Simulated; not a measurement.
Relaxed-ion elastic tensor of InMo2N in space group P6_3/mmc (No. 194; In on 2d, Mo on 4f, N on 2a) in GPa (Voigt order), PBEsol (plane waves, PAW); density 9.19 g/cm³, 14.49 Å³ per atom.

```
  162    202    141    0.0    0.0    0.0
  202    162    141    0.0    0.0    0.0
  141    141    292    0.0    0.0    0.0
  0.0    0.0    0.0   76.8    0.0    0.0
  0.0    0.0    0.0    0.0   76.8    0.0
  0.0    0.0    0.0    0.0    0.0  -20.1
```

Is the crystal mechanically stable?

No: the smallest eigenvalue of C is -40.1 GPa.

The start of the workflow was typed in or built on a structure type; neither database checked (COD, Materials Project) lists it. Whether it is the stable phase at ambient conditions was not checked. Symmetry was held in the PBEsol relaxation. At this level the phase is mechanically unstable. The workflow began spin-polarised and lost its moments. As this level gives no gap, shear constants depend on the k-mesh and smearing (Fermi–Dirac, 0.1 eV here).

Potentials: the earlier of the program's two PAW sets. The files were generated under PBE; for other functionals the program regenerates the frozen cores, and for LDA and PBEsol the local potential too.
